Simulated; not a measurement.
Consider the following.

YbSi2:
```
CELL_PARAMETERS angstrom
      0.00000     3.22964     3.22964
      3.22964     0.00000     3.22964
      3.22964     3.22964     0.00000
ATOMIC_POSITIONS crystal
  Yb 0.00000 0.00000 0.00000
  Si 0.25000 0.25000 0.25000
  Si 0.75000 0.75000 0.75000
```

This is the PBE-relaxed structure.

**Question.** All from DFT-PBE with PAW potentials, unless another level is named. Predict the electronic character.

**Answer.** metallic (no gap).

**Question.** Predict the density of states at the Fermi level.

**Answer.** 0.49 states/eV per atom (mean over ±0.08 eV).

**Question.** And the formation energy from the elements (no fitted shifts)?

**Answer.** 0.21 eV/atom.

Space group Fm-3m (fluorite). The cell is a constructed one: a structure type filled with these elements; neither database checked (COD, Materials Project) lists it. COD files the formula under space group No. 191, so this cell is another polymorph or a model. Whether it is the stable phase at ambient conditions was not checked. The cell was relaxed with PBE under the symmetry of its start; its stability against distortions is not shown here. The workflow began spin-polarised and lost its moments. The 4f shell is in the valence. No Hubbard U is applied. The references are the lowest solids computed at this level, not always the standard phases. Scalar-relativistic: spin–orbit coupling is off unless named, which matters more the heavier the elements.

Potentials: the later of the program's two PAW sets.
